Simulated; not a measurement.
Property card for ZrGe2

ZrGe$_{2}$:
```yaml
crystal:
  lattice:
    - [1.92320, -7.56591, 0.00000]
    - [1.92320, 7.56591, 0.00000]
    - [0.00000, 0.00000, 3.80924]
  atoms:
    - { symbol: Zr, position: [0.10469, 0.89531, 0.75000] }
    - { symbol: Zr, position: [0.89531, 0.10469, 0.25000] }
    - { symbol: Ge, position: [0.44045, 0.55955, 0.75000] }
    - { symbol: Ge, position: [0.55955, 0.44045, 0.25000] }
    - { symbol: Ge, position: [0.25026, 0.74974, 0.25000] }
    - { symbol: Ge, position: [0.74974, 0.25026, 0.75000] }
```

Space group Cmcm (No. 63); conventional cell a = 3.8464 Å, b = 15.1318 Å, c = 3.8092 Å, α = β = γ = 90.00°.

Method: DFT-PBE with PAW potentials. The cell and atoms are relaxed at this level. Other levels are named where they apply.

Cell and energy:

```
Item                                                           Value
-----------------------------------------------------  -------------
Volume per atom                                             18.48 Å³
Density                                                   7.08 g/cm³
Formation energy from the elements (no fitted shifts)  -0.61 eV/atom
```

Electronic structure:

```
Item                                                                         Value
------------------------------------  --------------------------------------------
Electronic character                                             metallic (no gap)
Density of states at the Fermi level  0.20 states/eV per atom (mean over ±0.08 eV)
```

The first step of the workflow began from a Materials Project structure, measured or hypothetical; the Crystallography Open Database files this formula in space group No. 63, but the cells were not matched. Whether it is the stable phase at ambient conditions was not checked. The cell was relaxed with PBE under the symmetry of its start; its stability against distortions is not shown here. No spin polarisation was allowed. The references are the lowest solids computed at this level, not always the standard phases. Spin–orbit coupling is left out wherever it is not named.

Potentials: the later of the program's two PAW sets.
